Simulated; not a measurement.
The relaxed structure here is a generated cell of MoS2: the first start was made by placing the elements on the sites of a structure type, and the end was not matched to a known phase here, so it may be hypothetical. Known forms of MoS2 include space group No. 160, 194.

The end point of a relaxation of MoS2. All values below come from PBEsol (plane waves to 420 eV, PAW, scalar-relativistic).

```cif
data_Mo3S6
_chemical_formula_sum 'S6 Mo3'
_space_group_name_H-M_alt 'P 1'
_space_group_IT_number 1
_cell_length_a 6.88266
_cell_length_b 6.88266
_cell_length_c 3.13686
_cell_angle_alpha 90.000
_cell_angle_beta 90.000
_cell_angle_gamma 120.000
loop_
_space_group_symop_operation_xyz
  'x, y, z'
loop_
_atom_site_label
_atom_site_type_symbol
_atom_site_fract_x
_atom_site_fract_y
_atom_site_fract_z
_atom_site_occupancy
S1 S 0.27634 0.00000 0.00000 1
S2 S 0.00000 0.27634 0.00000 1
S3 S 0.72366 0.72366 0.00000 1
S4 S 0.60833 0.00000 0.50000 1
S5 S 0.00000 0.60833 0.50000 1
S6 S 0.39167 0.39167 0.50000 1
Mo1 Mo 0.00000 0.00000 0.50000 1
Mo2 Mo 0.33333 0.66667 0.00000 1
Mo3 Mo 0.66667 0.33333 0.00000 1
```

**Question.** Find the space group and the Wyckoff positions (tolerance 0.01 Å).

**Answer.** Space group P-62m (No. 189); a = b = 6.8827 Å, c = 3.1369 Å, α = β = 90.00°, γ = 120.00°

```
atom  site  symmetry       x       y       z
----  ----  --------  ------  ------  ------
S       3f       m2m  0.0000  0.2763  0.0000
S       3g       m2m  0.3917  0.3917  0.5000
Mo      1b      -62m  0.0000  0.0000  0.5000
Mo      2c      -6..  0.3333  0.6667  0.0000
```

**Question.** Give the shortest distances between elements (the closest pairs, up to four, under 3.6 Å).

**Answer.** Mo–S 2.47 Å; S–S 2.77 Å; Mo–Mo 3.14 Å.

| Property | Value |
|---|---|
| Volume per atom | 14.30 Å³ |
| Density | 6.20 g/cm³ |
| Band gap | no gap (metallic) |
| Density of states at the Fermi level | about 0.82 states/eV/atom (0.05 eV Fermi–Dirac broadening, 8×8×15 k-mesh) |

No spin polarisation in the result.

The run could not lose the symmetry of its start, so the end can be a saddle point.
